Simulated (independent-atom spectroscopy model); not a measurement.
## Gd₂InPd₂: ion backscattering

Material: Gd₂InPd₂, density 9.479 g/cm³ (from a DFT-relaxed cell). Calculated for a thin film: kinematic factor at the mean atomic weight, Rutherford cross section in the laboratory frame with L'Ecuyer screening, area = atoms × cross section. Energy loss, isotope splitting and nuclear resonances are left out, resolution is ideal, and atoms about as light as the ion give no peak.

Conditions: 0.1 MeV ¹H ions, scattering angle 170°.

```
energy (keV)  assignment  relative intensity  kinematic factor  cross section (b/sr)
        96.3          Pd                54.3            0.9631                   256
        96.6          In                30.6            0.9658                   288
        97.5          Gd               100.0            0.9749                   471
```

Question: How do the shares of the listed intensity compare with the atomic fractions?

Answer: Gd: 54.1 % of the intensity, 40.0 % of the atoms; Pd: 29.4 % of the intensity, 40.0 % of the atoms; In: 16.5 % of the intensity, 20.0 % of the atoms. The Rutherford cross section grows roughly as Z².
